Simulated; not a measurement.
**Two states of CoCl$_{2}$**

```
CELL_PARAMETERS angstrom
5.85349 0.00000 0.00000
0.00000 5.85349 0.00000
0.00000 0.00000 3.84780
ATOMIC_POSITIONS crystal
Co 0.00000 0.00000 0.00000
Co 0.50000 0.50000 0.50000
Cl 0.30400 0.30400 0.00000
Cl 0.69600 0.69600 0.00000
Cl 0.80400 0.19600 0.50000
Cl 0.19600 0.80400 0.50000
```

Level: r2SCAN; 500 eV; 4×4×6 Γ-centred mesh; fermi-dirac occupations (width 0.014 eV); the program, fixed geometry.

State A: Co1 up, Co2 up (collinear spin). State B: Co1 up, Co2 down (collinear spin).

Q: Which state is lower, and how do they differ?

A: State B is lower by 9.9 meV an atom at zero smearing.

```tsv
state	free energy (meV/atom)	largest moment in a small sphere (μB)	net moment (μB/cell)	gap on mesh (eV)	pressure (GPa)	largest force (eV/Å)
A	9.9	2.67	6.00	1.45	-5.0	0.13
B	0.0	2.63	0.00	1.60	-5.2	0.14
```

Origin: a known structure type with other elements, at an estimated volume, so it need not be a known compound. Caveats: gaps of Fe, Co and Ni magnets come out low on these datasets.

Timing: of two timed runs behind this (inputs of 6 atoms), the shorter needed 74 s of wall time and the longer 1.7 min, on one thread (processor not recorded). The program was a development build.
